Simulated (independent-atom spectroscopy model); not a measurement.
# X-ray reflectivity of CoSi₂ / Si

Calculated: specular X-ray reflectivity by Parratt recursion with Névot-Croce roughness and Henke factors; no beam divergence or background; θ is the grazing angle of incidence, not 2θ. Photon energy 8047.8 eV; layers from the top.

| layer | density (g/cm³) | thickness (nm) | roughness of its top (nm) |
| --- | --- | --- | --- |
| CoSi₂ | 4.91 | 3.39 | 0.64 |
| Si | 2.33 | substrate | 0.38 |

| θ (°) | log₁₀ R |
| --- | --- |
| 0.1 | -0.03 |
| 0.15 | -0.04 |
| 0.2 | -0.08 |
| 0.25 | -0.62 |
| 0.3 | -0.96 |
| 0.35 | -1.19 |
| 0.4 | -1.39 |
| 0.45 | -1.56 |
| 0.5 | -1.71 |
| 0.55 | -1.86 |
| 0.6 | -2.01 |
| 0.65 | -2.16 |
| 0.7 | -2.31 |
| 0.75 | -2.46 |
| 0.8 | -2.62 |
| 0.85 | -2.78 |
| 0.9 | -2.95 |
| 0.95 | -3.14 |
| 1 | -3.33 |
| 1.05 | -3.55 |
| 1.1 | -3.78 |
| 1.15 | -4.05 |
| 1.2 | -4.37 |
| 1.25 | -4.75 |
| 1.3 | -5.23 |
| 1.35 | -5.69 |
| 1.4 | -5.56 |
| 1.45 | -5.25 |
| 1.5 | -5.05 |
| 1.55 | -4.92 |
| 1.6 | -4.84 |
| 1.65 | -4.81 |
| 1.7 | -4.80 |
| 1.75 | -4.81 |
| 1.8 | -4.84 |
| 1.85 | -4.88 |
| 1.9 | -4.94 |
| 1.95 | -5.02 |
| 2 | -5.10 |
| 2.05 | -5.20 |
| 2.1 | -5.31 |
| 2.15 | -5.43 |
| 2.2 | -5.56 |
| 2.25 | -5.71 |
| 2.3 | -5.86 |
| 2.35 | -6.03 |
| 2.4 | -6.20 |
| 2.45 | -6.37 |
| 2.5 | -6.52 |
| 2.55 | -6.65 |
| 2.6 | -6.74 |
| 2.65 | -6.78 |
| 2.7 | -6.80 |
| 2.75 | -6.80 |
| 2.8 | -6.80 |
| 2.85 | -6.80 |
| 2.9 | -6.82 |
| 2.95 | -6.84 |
| 3 | -6.87 |
| 3.05 | -6.91 |

The reflectivity stays below one half from 0.25° on. Away from its ends the grid shows 1 minimum deeper than 0.02 in log₁₀ R, and log₁₀ R is -6.9 at 3.05°.
